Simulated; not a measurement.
ZrO₂:
```
CELL_PARAMETERS angstrom
      3.58447     0.00000     0.00000
      0.00000     3.58447     0.00000
      0.00000     0.00000     5.17879
ATOMIC_POSITIONS crystal
  Zr 0.00000 0.00000 0.00000
  Zr 0.50000 0.50000 0.50000
  O  0.00000 0.50000 0.29885
  O  0.00000 0.50000 0.79885
  O  0.50000 0.00000 0.20115
  O  0.50000 0.00000 0.70115
```

Relaxed with PBEsol. Special points in fractions of this cell's reciprocal vectors: Γ (0.000, 0.000, 0.000); X (0.000, 0.500, 0.000); M (0.500, 0.500, 0.000); Z (0.000, 0.000, 0.500); R (0.000, 0.500, 0.500); A (0.500, 0.500, 0.500).

Task: List the band energies nearest the valence-band maximum at these points for the unnamed program at the PBEsol with spin–orbit coupling level (PAW).

Result: In eV from the valence-band maximum; about four levels below and three above (degenerate sets whole), none deeper than 8.9 eV; points with the same levels are listed once.

```csv
k,below,above
Γ,-0.11 -0.11 -0.11 -0.11,4.00 4.00 4.51 4.51
X,-0.12 -0.12 -0.12 -0.12,4.43 4.43 4.43 4.43
M,-0.35 -0.35 -0.35 -0.35,5.15 5.15 5.15 5.15
Z,-0.03 -0.03 -0.03 -0.03,4.58 4.58 4.58 4.58
R,-0.90 -0.90 -0.90 -0.90,4.54 4.54 4.54 4.54
A,-0.05 -0.05 -0.05 -0.05,5.19 5.19 5.19 5.19
```

Space group P4_2/nmc. This is a known high-temperature phase of the composition, computed here at zero pressure and temperature. The cell was relaxed with PBEsol under the symmetry of its start; whether a distortion lowers the energy is not shown. No spin polarisation was allowed.

Potentials: the earlier of the program's two PAW sets. The files were generated under PBE; for other functionals the program regenerates the frozen cores, and for LDA and PBEsol the local potential too.
